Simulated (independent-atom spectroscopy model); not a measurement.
# Angle-resolved photoemission from 0.67 nm In on Si

Calculated: angle-resolved photoelectron peak ratio of a uniform film on a substrate, with effective attenuation lengths from TPP-2M inelastic mean free paths (nominal band gaps) corrected for elastic scattering by the single-scattering albedo, Dirac-Hartree-Slater cross sections, magic-angle geometry in the dipole approximation. Angles are from the surface normal. Film In (6.86 g/cm³) on Si (2.33 g/cm³), photon energy 1253.6 eV, peaks In 3d5/2 (film) and Si 2s (substrate).

Attenuation lengths: 1.63 nm for the film peak in the film, 2.11 nm for the substrate peak in the film and 2.33 nm in the substrate.

The ratio is R = R∞·[1 − exp(−d/(L_f cos θ))]/exp(−d/(L_s cos θ)), with L_f and L_s the first two lengths and R∞ = 7.623 the ratio of the bulk signals, which holds the third.

```
emission angle (°)  film/substrate ratio
                 0                  3.53
                10                  3.59
                20                  3.78
                30                  4.15
                40                  4.79
                45                  5.26
                50                  5.89
                55                  6.78
```
